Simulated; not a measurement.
Computed with an electronic-structure code (plane waves, PAW, 600 eV cutoff): PBEsol, scalar-relativistic, no spin polarisation, 6×6×6 k-mesh, Gaussian smearing of 0.05 eV. The datasets are the program's generated set soft_2.

A crystal of composition KXSe2, relaxed at this level of theory, gives this pattern between 10° and 80°.

Cu Kα1 powder pattern (kinematic, no thermal factors).
```tsv
2θ (°)	relative intensity
11.68	57
23.02	24
23.49	3
24.02	8
27.65	100
30.11	7
35.92	18
39.17	37
39.83	39
41.65	17
46.18	3
46.51	4
46.76	4
47.05	1
48.05	6
49.18	21
49.90	9
50.73	2
54.45	2
54.71	6
57.10	12
61.18	2
61.87	2
62.59	1
62.86	4
63.30	1
64.12	15
65.06	18
65.67	4
66.36	2
69.78	6
70.53	5
71.87	12
72.31	7
73.56	4
75.53	7
76.80	1
79.63	5
```

Problem. Which lattice and cell does the pattern come from?

Solution. Trigonal, space group R-3m (No. 166), a = 4.523 Å, b = 4.523 Å, c = 22.704 Å, α = 90.00°, β = 90.00°, γ = 120.00°. The line positions fix the lattice at most, not the space group, and lines under 1 % of the strongest aren't listed; this is the group of the computed cell.

The calculation on KXSe2, where X is one element, gave:

```
Band gap                                              : 2.38 eV
Smallest direct gap                                   : 2.60 eV
f electrons (orthogonalised atomic orbitals)          : X 0.50
Formation energy from the elements (0 K, uncorrected) : -1.78 eV/atom
Bulk modulus (Birch–Murnaghan)                        : 31 GPa
Pressure derivative B0′                               : 4.8
```

Sites: K on 3b, X on 3a, Se on 6c.

Problem. Which element is X?
A. Ac
B. Th
C. Pa
D. Ra

Solution. A. X is Ac, so the compound is KAcSe2.

This is a trial structure made by placing the elements on a prototype's sites, so it needn't be the stable form.

Semilocal functionals underestimate band gaps, commonly by a third or more. These numbers lack spin–orbit coupling.

Wall time of the runs with 4 atoms in the input, where recorded: PBEsol fixed-volume relaxation (4 runs), 19 to 22 s each; PBEsol single point, 25 s. They ran on 4 threads of Arm Neoverse V1. Launch command: `dft run input.yaml --threads 4 --pin off --max-ram 4096MiB --backend cpu --events-out ev --progress --plain --runs-dir out`. The times give a sense of scale, and aren't a controlled comparison. The hosts were shared with other jobs. The program was a development build.
